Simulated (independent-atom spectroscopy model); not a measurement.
Ion backscattering of Cr₃Ga

Material: Cr₃Ga, density 7.446 g/cm³ (from a cell in the Crystallography Open Database). Calculated for a thin film: kinematic factor at the mean atomic weight, Rutherford cross section in the laboratory frame with L'Ecuyer screening, area = atoms × cross section. Energy loss, isotope splitting and nuclear resonances are left out, resolution is ideal, and atoms about as light as the ion give no peak.

Conditions: 0.3 MeV ¹H ions, scattering angle 165°.

```
energy (keV)  assignment  relative intensity  kinematic factor  cross section (b/sr)
       278.0          Cr               100.0            0.9267                  8.48
       283.4          Ga                55.4            0.9448                  14.1
```

Task: How do the shares of the listed intensity compare with the atomic fractions?

Result: Cr: 64.4 % of the intensity, 75.0 % of the atoms; Ga: 35.6 % of the intensity, 25.0 % of the atoms. The Rutherford cross section grows roughly as Z².
